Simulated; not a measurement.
**FrF in the CsCl-type structure**

Level of theory: DFT, PBE, scalar-relativistic, no spin polarisation; plane waves to 600 eV with PAW datasets, 10×10×10 k-mesh, Gaussian smearing of 0.05 eV. The datasets are the program's generated set soft_2.

```
Fr F
1.0
     3.81520    0.00000    0.00000
     0.00000    3.81520    0.00000
     0.00000    0.00000    3.81520
Fr F
1 1
Direct
  0.00000 0.00000 0.00000
  0.50000 0.50000 0.50000
```

The cell came from substitution into a structure type; whether the compound takes it is for experiment to say.

The cell is relaxed to zero pressure at this level.

Path: Γ–X–M–Γ–R–X | R–M, with Γ = (0.000, 0.000, 0.000), X = (0.000, 0.500, 0.000), M = (0.500, 0.500, 0.000), R = (0.500, 0.500, 0.500) in reciprocal vectors of the calculation's cell.

Bands as a text map, energy in eV from the Fermi level (dashes), each leg drawn with the same width:
```
  3.71 |**  *        **      *                    ***
  3.43 |   *               *                         
  3.14 |                                             
  2.86 |  *                 * *                      
  2.57 |**                   *                       
  2.29 |                                             
  2.00 |                                             
  1.71 |                                             
  1.43 |                                             
  1.14 |                                             
  0.86 |                                             
  0.57 |                                             
  0.29 |                                             
  0.00 |---------------------------------------------
 -0.29 |                                             
 -0.57 |                                             
 -0.86 |                                             
 -1.14 |                                             
 -1.43 |                                             
 -1.71 |                                             
 -2.00 |                                             
 -2.29 |                                             
 -2.57 |*******  *****************     ****       ***
 -2.86 |   **  *****    ****   ****   ******    ***  
 -3.14 |     *****                ******  ******     
 -3.43 |                                             
 -3.71 |                                             
 -4.00 |                                             
        Γ      X      M      Γ      R      XR       M
```

(1) By these bands, is it a metal or an insulator, and if it has a gap, where are the band edges on this path?

Answer:

(1) An insulator with a gap of 4.89 eV on the path, the valence band topping at Γ and the conduction band bottoming at Γ; the smallest direct gap is 4.89 eV.

Formal charges Fr⁺, F⁻ balance and leave closed shells on every ion, so a band insulator is expected, and the gap is 4.89 eV.

Within 0.6 eV of the edges the projected states are 97 % F 2p at the top of the valence band and 94 % Fr 7s at the bottom of the conduction band. The lowest excitation takes an electron from F back to Fr, as in ionic insulators.

Semilocal functionals underestimate band gaps, commonly by a third or more. No spin–orbit coupling, a notable omission for heavy elements.

Timing: the PBE single point behind this (2 atoms in its input) took 45 s on 2 threads (processor not recorded). The program was a development build.
